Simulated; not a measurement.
ScSi (CsCl type), relaxed with PBEsol (plane waves, PAW): a = 3.2822 Å, b = 3.2822 Å, c = 3.2822 Å, α = 90.00°, β = 90.00°, γ = 90.00°.

- ΔH_f (eV/atom): -0.48
- B₀ by P(V) fit (GPa): 91.7

The same phase is relaxed and computed with r²SCAN in the same code. What are the cell and these values now?

a = b = c = 3.3216 Å, α = β = γ = 90.00°.

ΔH_f (eV/atom): -0.39
B₀ by P(V) fit (GPa): 87.8

Constructed cells (a structure type filled with these elements, in neither database checked): ScSi, CsCl type. Unstable at this level: ScSi, CsCl type with PBEsol; ScSi, CsCl type with r²SCAN. All cells were relaxed under the symmetry of their starts (and spin orders); stability against distortions was not tested throughout. Named crystals with no word on spin ran without spin polarisation.

Potentials: the earlier of the program's two PAW sets. The files were generated under PBE; for other functionals the program regenerates the frozen cores, and for LDA and PBEsol the local potential too.

The program is a plane-wave DFT code.

Formation energies count from the lowest solids of the elements computed at the same level, not from gases.
